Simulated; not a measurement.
Starting cell, Hf (space group P6/mmm):

```
CELL_PARAMETERS angstrom
      9.71025     0.00000     0.00000
     -2.42756     4.20466     0.00000
      4.85513     0.00000     3.02953
ATOMIC_POSITIONS crystal
  Hf 0.08333 0.33333 0.50000
  Hf 0.58333 0.33333 0.50000
  Hf 0.91667 0.66667 0.50000
  Hf 0.41667 0.66667 0.50000
  Hf 0.00000 0.00000 0.00000
  Hf 0.50000 0.00000 0.00000
```

The atoms are displaced by Q × the pattern below (from a DFPT mode at L = (0.5, 0.0, 0.5), largest move 1; Q in Å), at fixed cell. (q is in reciprocal vectors of the primitive cell; the cell shown is doubled to hold the pattern.)

```csv
atom,x,y,z
Hf1,-0.500,0.866,0.000
Hf2,0.500,-0.866,0.000
Hf3,0.500,-0.866,0.000
Hf4,-0.500,0.866,0.000
```

Atoms not listed stay in place.

Calculation: LDA (plane waves to 420 eV, PAW, scalar-relativistic). k mesh 15×15×15 (Γ-centred), Fermi-Dirac smearing 0.05 eV. Energies are smeared free energies. With partly filled bands, energies and forces of such displacements shift with the k mesh and the smearing. Hf is run without spin polarisation. Hf was relaxed with its symmetry unable to fall. Spin-orbit coupling is left out, though Hf is heavy. This structure of Hf comes from the Materials Project and wasn't matched to a measured cell, so whether it has been observed is unchecked; the measured ambient cells at hand have space group No. 194. ΔE is measured from the undisplaced structure. The last digit holds for this mesh only.

| Q (Å) | ΔE (meV/cell) |
|---|---|
| -0.1000 | 312.9 |
| -0.0833 | 216.8 |
| -0.0667 | 138.6 |
| -0.0500 | 77.9 |
| -0.0333 | withheld |
| -0.0167 | 8.6 |
| 0.0000 | 0.0 |
| 0.0167 | 8.6 |
| 0.0333 | withheld |
| 0.0500 | 77.9 |
| 0.0667 | 138.6 |
| 0.0833 | 216.8 |
| 0.1000 | 312.9 |

### Question
Fit an even polynomial form (powers 2, 4) to the given rows and predict ΔE at Q = -0.0333.

### Answer
Least squares on the 11 given rows: ΔE = (31090)·Q² + (20410)·Q⁴, in meV/cell with Q in Å; root-mean-square residual 0.08 meV/cell. At -0.0333 the fit gives 34.5 meV/cell; the calculation gives 34.6 meV/cell, so the two agree within the rounding of Q and ΔE. The quadratic term alone would give 34.5 meV/cell.

(A displaced cell: forces are minus the slopes of the energy, force constants its curvatures, and phonons follow from these.)
